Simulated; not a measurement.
Here is the system:

C:
```cif
data_C16
_chemical_formula_sum 'C16'
_space_group_name_H-M_alt 'Imma'
_space_group_IT_number 74
_space_group_name_Hall '-I 2b 2'
_cell_length_a 4.87557
_cell_length_b 7.81149
_cell_length_c 3.21533
_cell_angle_alpha 90.000
_cell_angle_beta 90.000
_cell_angle_gamma 90.000
loop_
_space_group_symop_operation_xyz
  'x, y, z'
  '-x, -y, -z'
  '-x, -y+1/2, z'
  'x, y+1/2, -z'
  'x, -y, -z'
  '-x, y, z'
  '-x, y+1/2, -z'
  'x, -y+1/2, z'
  'x+1/2, y+1/2, z+1/2'
  '-x+1/2, -y+1/2, -z+1/2'
  '-x+1/2, -y, z+1/2'
  'x+1/2, y, -z+1/2'
  'x+1/2, -y+1/2, -z+1/2'
  '-x+1/2, y+1/2, z+1/2'
  '-x+1/2, y, -z+1/2'
  'x+1/2, -y, z+1/2'
loop_
_atom_site_label
_atom_site_type_symbol
_atom_site_symmetry_multiplicity
_atom_site_Wyckoff_symbol
_atom_site_fract_x
_atom_site_fract_y
_atom_site_fract_z
_atom_site_occupancy
C1 C 8 g 0.25000 0.66155 0.25000 1
C2 C 8 h 0.00000 0.57317 0.12437 1
```
(The calculation used a cell of 8 atoms; values per cell refer to that cell.)

This is the PBEsol-relaxed structure.

Q: All from the unnamed program at the PBEsol level (PAW), unless another level is named. Give the bulk modulus (Birch–Murnaghan fit).

A: 1360 kbar.

Q: Next, the highest zone-centre frequency?

A: 1464 cm⁻¹.

The start of the workflow was typed in or built on a structure type; neither database checked (COD, Materials Project) lists it. It is not the phase usual at ambient conditions (space group No. 194, 227). Symmetry was held in the PBEsol relaxation; of distortions, only those at the zone centre were tested. As this level gives no gap, phonon frequencies hold no LO–TO term and depend on the k-mesh and smearing (Fermi–Dirac, 0.1 eV here).

Potentials: the earlier of the program's two PAW sets. The files were generated under PBE; for other functionals the program regenerates the frozen cores, and for LDA and PBEsol the local potential too.
